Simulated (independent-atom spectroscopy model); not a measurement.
## Rb₂NaSbI₆: electron backscattering and penetration

Material: Rb₂NaSbI₆, density 3.807 g/cm³ (from a DFT-relaxed cell). Monte Carlo simulation with 6000 electron tracks, free-atom Dirac elastic cross sections and the Joy-Luo stopping power; no straggling, secondaries or channelling.

Beam tilt 0° from the normal.

```
beam (keV)  backscatter coefficient  mean exit energy / beam energy  depth holding 99 % of tracks (nm)  median deposition depth (nm)  radius holding 90 % of exits (nm)
         5                     0.38                            0.72                                290                            85                                150
        15                     0.40                            0.74                               1600                           470                                860
        20                     0.39                            0.74                               2500                           750                               1400
```

Run: 1.3 s of CPU time on 1 thread of Intel(R) Xeon(R) Processor @ 2.60GHz (shared host), peak memory 0.87 GiB.
